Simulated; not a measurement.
LaWN3:
```xyz
10
Lattice="2.8238 1.6303 4.5767 -2.8238 1.6303 4.5767 0.0000 -3.2606 4.5767" Properties=species:S:1:pos:R:3 pbc="T T T"
La     0.0000     0.0000     7.3702
La     0.0000     0.0000     0.5053
W      0.0000     0.0000    10.7844
W      0.0000     0.0000     3.9195
N     -0.2905    -1.6432     3.0180
N      1.5683     0.5700     3.0180
N     -1.2778     1.0732     3.0180
N     -1.5460    -0.5572     5.3063
N      0.2905     1.6174     5.3063
N      1.2555    -1.0603     5.3063
```

Relaxed with PBEsol. Special points in fractions of this cell's reciprocal vectors: Γ (0.000, 0.000, 0.000); T (0.500, 0.500, 0.500); H2 (0.749, 0.251, 0.500); H0 (0.500, -0.251, 0.251); L (0.500, 0.000, 0.000); S0 (0.376, -0.376, 0.000); S2 (0.624, 0.000, 0.376); F (0.500, 0.000, 0.500).

**Question.** List the band energies nearest the valence-band maximum at these points for DFT-PBEsol with PAW potentials.

**Answer.** In eV from the valence-band maximum; about four levels below and three above (degenerate sets whole), none deeper than 8.9 eV; points with the same levels are listed once.

```
k                                 below                above
--  -----------------------------------  -------------------
Γ         -1.07 -1.07 -0.44 -0.44 -0.24       1.04 1.04 1.83
T   -1.25 -1.25 -1.25 -1.25 -0.92 -0.92  2.43 2.43 2.43 2.43
H2              -1.21 -1.21 -0.63 -0.63  2.00 2.00 2.78 2.78
L               -0.98 -0.98 -0.49 -0.49  1.67 1.67 2.47 2.47
S0              -1.41 -1.30 -0.71 -0.15       1.26 2.37 2.58
F                -1.41 -1.38 -0.64 0.00       1.39 2.61 2.84
```

Space group R3c. The workflow started from a Materials Project entry (that database holds measured and hypothetical structures alike); the Crystallography Open Database copy checked does not list it. Whether it is the stable phase at ambient conditions was not checked. The PBEsol relaxation kept the symmetry of its start; phonons on a q-mesh show no instability. No spin polarisation was allowed. Spin–orbit coupling is left out wherever it is not named.

Potentials: the later of the program's two PAW sets.
